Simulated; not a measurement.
TeO2 (P2_12_12_1), relaxed with PBEsol (plane waves, PAW): a = 4.2952 Å, b = 4.9404 Å, c = 8.5650 Å, α = β = γ = 90.00°.

| Item | Result |
|---|---|
| gap (eV) | 2.92 |
| ΔH_f (eV/atom) | -1.01 |
| B₀ by P(V) fit (GPa) | 23.3 |
| electron conductivity mass (mₑ) | 0.60 |

### Question
The same phase is relaxed and computed with r²SCAN in the same code. What are the cell and these values now?

### Answer
a = 4.4344 Å, b = 4.8838 Å, c = 8.7817 Å, α = 90.00°, β = 90.00°, γ = 90.00°.

- gap (eV): 3.50
- ΔH_f (eV/atom): -1.03
- B₀ by P(V) fit (GPa): 26.7
- electron conductivity mass (mₑ): 0.68

Standing as an ambient phase not checked: TeO2, P2_12_12_1 (Te on 4a, O on 4a, O on 4a). All cells were relaxed under the symmetry of their starts (and spin orders); stability against distortions was not tested throughout. Spin–orbit coupling is left out wherever it is not named.

Potentials: the earlier of the program's two PAW sets. The files were generated under PBE; for other functionals the program regenerates the frozen cores, and for LDA and PBEsol the local potential too.

The program is a plane-wave DFT code.

Formation energies count from the lowest solids of the elements computed at the same level, not from gases.
